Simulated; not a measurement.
Input file of a DFT run on CmC with the program:

```yaml
crystal:
  lattice:
    - [3.4680979356, 0.0, 0.0]
    - [-1.7340489678, 3.003460915, 0.0]
    - [0.0, 0.0, 5.9640919665]
  atoms:
    - { symbol: Cm, position: [0.0, 0.0, 0.0], spin: 6.59 }
    - { symbol: Cm, position: [0.0, 0.0, 0.5], spin: 6.59 }
    - { symbol: C, position: [0.3333333333, 0.6666666667, 0.25] }
    - { symbol: C, position: [0.6666666667, 0.3333333333, 0.75] }
basis:
  ecutwfc: 420
  ecutrho_ratio: 4
kpoints:
  mp_grid: { grid: [10, 10, 6] }
  band_path:
    path:
      - [[0.0, 0.0, 0.0], [0.5, 0.0, 0.0], [0.33333333, 0.33333333, 0.0], [0.0, 0.0, 0.0], [0.0, 0.0, 0.5], [0.5, 0.0, 0.5], [0.33333333, 0.33333333, 0.5], [0.0, 0.0, 0.5]]
      - [[0.5, 0.0, 0.5], [0.5, 0.0, 0.0]]
      - [[0.33333333, 0.33333333, 0.5], [0.33333333, 0.33333333, 0.0]]
    npoints: 14
hamiltonian:
  xc: pbesol
scf:
  occupations: { method: gaussian, width: 0.05 }
  lower_state_search: "off"
  n_extra_bands: 26
output:
  forces: true
  stress: true
  eigenvalues: true
  populations: true
  hubbard: { sites: [{ species: Cm, l: f }] }
  dos: { projected: true, de: 0.02, nscf_kmesh: { grid: [15, 15, 9] } }
  bader: false
  write_density: true
  write_potential: true
  elf: true
  volumetric_format: npy
magnetization:
  spin_polarized: true
checkpoint:
  read: start.run
```

Launched as:
```sh
dft run input.yaml --threads 4 --pin off --max-ram 4096MiB --backend cpu --events-out ev --progress --plain --runs-dir out
```

The folder start.run holds the converged state of an earlier run on the same cell; the run starts from that state's density and uses only the symmetry operations that the state has.

This is a trial structure made by placing the elements on a prototype's sites, so it needn't be the stable form.

What the program printed, in part:

```
scf.n_extra_bands = 26 over 22 filled bands (N_el = 44.0): the run solves 48 bands
Pseudopotentials: kind: paw
Pseudopotential: Cm, paw, valence charge 18, recommended cutoff 420 eV (normal), Cm.paw
Pseudopotential: C, paw, valence charge 4, recommended cutoff 420 eV (normal), C.paw
Crystal: 4 atoms, lattice volume = 62.124 Å³
Basis set: ecut = 420 eV, 1201 PW (Γ), exchange–correlation on 48×48×80 points (8 copies of the dense FFT grid, shifted against one another)
Bands: 48, of which v1, the nominal top of the filled ones, is band 22 counted from 1 (21 counted from 0)
Symmetry: 24 space group operations
Space group: P63/mmc (ITA 194), of the structure as read, at distance tolerance 4.0e-5 Å
Magnetic group: BNS 194.263 (UNI 1493), of the structure as read, at distance tolerance 4.0e-5 Å
k-points: 56 of 600
Initial density: read from a saved state, or passed on in memory by an earlier SCF of this step, an earlier step, the calling program or the single point that the run made first
Starting moments: Σ|m| = 13.18 μB on 2 of 4 sites; this step starts from the density that it was given
Initial wavefunctions: pseudopotential atomic-orbital guess
Functional: x = pbesol(κ = 0.804, μ = 0.12346), c = pbesol(β = 0.046)
iter 1 solved again at ethr=6.24e-9 eV; its pass at ethr=3.10e-3 eV (dr2=2.75e-6 eV) is discarded
```

```
SCF iter   1: F=—  HF=-32479.946501 eV  |F-HF|=—  |Δ(HF+E_count)|=         —  Δρ=3.96e-7 (↑3.96e-7 ↓3.52e-7)  dr2=4.38e-10  dr2_m=5.60e-12  M=12.066 μB ∫|m|=14.014 μB
SCF iter   2: F=-32479.946501 eV  HF=-32479.946501 eV  |F-HF|=3.89e-10  |Δ(HF+E_count)|=   5.37e-8  Δρ=3.74e-7 (↑3.33e-7 ↓3.74e-7)  dr2=4.30e-10  dr2_m=8.99e-13  M=12.066 μB ∫|m|=14.014 μB
```

```
SCF 1 converged in 2 iterations: F = -32479.946501 eV  dr2 = 4.30e-10
NSCF: frozen V_eff on 129 k-points
NSCF: frozen V_eff on 135 k-points
SCF converged after 2 iterations
Magnetization: 12.0657 μB (28.0328 up, 15.9672 down)
Absolute magnetization: 14.0141 μB (∫|ρ↑−ρ↓|, with the PAW one-centre terms)
Per-site moments (μB) at R_I (Å): [(5.98910, 1.02980), (5.98910, 1.02980), (-0.46400, 1.02980), (-0.46400, 1.02980)]
Free energy (F): -32479.946501 eV
E sigma→0 (E₀):  -32479.945405 eV
Entropy (-TS):   -0.002193 eV (-0.548 meV/atom)
Fermi energy:    16.526138 eV
--- Forces (eV/Å), atoms counted from 1 ---
  atom   1  Cm     0.00000000     0.00000000     0.00000000
  atom   2  Cm     0.00000000     0.00000000     0.00000000
  atom   3  C      0.00000000     0.00000000     0.00000000
  atom   4  C      0.00000000     0.00000000     0.00000000
--- Stress (GPa, compression-positive) ---
       -0.108012       0.000000       0.000000
        0.000000      -0.108012       0.000000
        0.000000       0.000000      -0.148297
  P = ⅓ Tr σ = -0.1214 GPa (-1.214 kbar)
--- Löwdin populations: 4 sites ---
  site symbol       q [e]    m [muB]
     0     Cm     17.7225     6.6363
     1     Cm     17.7225     6.6363
     2      C      4.2523    -0.6034
     3      C      4.2523    -0.6034
--- Occupation matrices: 2 shells (Löwdin-built; ε = 2.00e-2, provisional) ---
  Cm0 f_5F up     Tr n = 6.7202  λ = 0.939 0.939 0.939 0.973 0.974 0.974 0.983
  Cm0 f_5F dn     Tr n = 0.4527  λ = 0.011 0.035 0.047 0.047 0.104 0.105 0.105
  Cm1 f_5F up     Tr n = 6.7202  λ = 0.939 0.939 0.939 0.973 0.974 0.974 0.983
  Cm1 f_5F dn     Tr n = 0.4527  λ = 0.011 0.035 0.047 0.047 0.104 0.105 0.105
```

In short (PBEsol): pressure -0.1 GPa, gap on the mesh zero (metallic), site spin moments Cm 5.99; C -0.46 μB.

It ran for 28 s on 4 threads of Arm Neoverse N1, with other jobs on the host, peak memory 0.75 GiB.

Without a U the 5f levels of Cm lie too near the Fermi level, so their share of the states there, and what hangs on it, is overstated. For elements this heavy, spin–orbit coupling would shift levels and gaps; it isn't included here. The run wasn't fully tested for a lower electronic state. Site moments are of spin, integrated over atomic spheres. Only parallel moments were tried, so the real magnetic order may be another.
